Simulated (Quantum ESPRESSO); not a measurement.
# Electric field gradients in LiAlH$_{4}$

```yaml
crystal:
  lattice:
    - [4.86191, 0.00000, 0.00000]
    - [0.00000, 7.82470, 0.00000]
    - [-2.92333, 0.00000, 7.30697]
  atoms:
    - { symbol: Li, position: [0.57069, 0.96477, 0.32434] }
    - { symbol: Li, position: [0.42931, 0.03523, 0.67566] }
    - { symbol: Li, position: [0.42931, 0.46477, 0.17566] }
    - { symbol: Li, position: [0.57069, 0.53523, 0.82434] }
    - { symbol: Al, position: [0.13975, 0.70216, 0.43231] }
    - { symbol: Al, position: [0.86025, 0.29784, 0.56769] }
    - { symbol: Al, position: [0.86025, 0.20216, 0.06769] }
    - { symbol: Al, position: [0.13975, 0.79784, 0.93231] }
    - { symbol: H, position: [0.18243, 0.59904, 0.26431] }
    - { symbol: H, position: [0.81757, 0.40096, 0.73569] }
    - { symbol: H, position: [0.81757, 0.09904, 0.23569] }
    - { symbol: H, position: [0.18243, 0.90096, 0.76431] }
    - { symbol: H, position: [0.35380, 0.87201, 0.47777] }
    - { symbol: H, position: [0.64620, 0.12799, 0.52223] }
    - { symbol: H, position: [0.64620, 0.37201, 0.02223] }
    - { symbol: H, position: [0.35380, 0.62799, 0.97777] }
    - { symbol: H, position: [0.23820, 0.58259, 0.61422] }
    - { symbol: H, position: [0.76180, 0.41741, 0.38578] }
    - { symbol: H, position: [0.76180, 0.08259, 0.88578] }
    - { symbol: H, position: [0.23820, 0.91741, 0.11422] }
    - { symbol: H, position: [0.79812, 0.76402, 0.37238] }
    - { symbol: H, position: [0.20188, 0.23598, 0.62762] }
    - { symbol: H, position: [0.20188, 0.26402, 0.12762] }
    - { symbol: H, position: [0.79812, 0.73598, 0.87238] }
```
Geometry: a computed entry of the Materials Project; it was not checked against measured cells. It is LiAlH4 in P2₁/c; whether this form has been observed was not checked. Stability against distortions was not tested.

Principal values are ordered |Vxx| ≤ |Vyy| ≤ |Vzz|, η = (Vxx − Vyy)/Vzz, and C_Q = eQVzz/h is given by its size. Cores are frozen. Against all-electron runs on small test molecules, this scheme's |Vzz| missed by −7 % on Al, −3 to +1 % on H.

Quadrupole moments taken as inputs (sizes, barn, from the tables of PySCF and pymatgen): ⁷Li 0.0401, ²⁷Al 0.1466, ²H 0.00286.

What do the calculations give at each independent site (field gradients by PBE PAW (JTH datasets; density from pw.x of a modified build of Quantum ESPRESSO, gradients reconstructed from it by a script), 30 Ha, k-mesh 5×3×3 through Γ)?


```json
[
 {"site": "Li (atoms 1, 2, 3, 4)", "site symmetry": "1", "Vzz (a.u.)": "under 0.02", "η_Q": "–", "∣C_Q∣ (MHz)": "under 0.19 (⁷Li)"},
 {"site": "Al (atoms 5, 6, 7, 8)", "site symmetry": "1", "Vzz (a.u.)": "0.097", "η_Q": "0.36", "∣C_Q∣ (MHz)": "3.34 (²⁷Al)"},
 {"site": "H1 (atoms 9, 10, 11, 12)", "site symmetry": "1", "Vzz (a.u.)": "0.111", "η_Q": "0.06", "∣C_Q∣ (MHz)": "0.074 (²H)"},
 {"site": "H2 (atoms 13, 14, 15, 16)", "site symmetry": "1", "Vzz (a.u.)": "0.094", "η_Q": "0.33", "∣C_Q∣ (MHz)": "0.063 (²H)"},
 {"site": "H3 (atoms 17, 18, 19, 20)", "site symmetry": "1", "Vzz (a.u.)": "0.108", "η_Q": "0.13", "∣C_Q∣ (MHz)": "0.073 (²H)"},
 {"site": "H4 (atoms 21, 22, 23, 24)", "site symmetry": "1", "Vzz (a.u.)": "0.109", "η_Q": "0.11", "∣C_Q∣ (MHz)": "0.074 (²H)"}
]
```
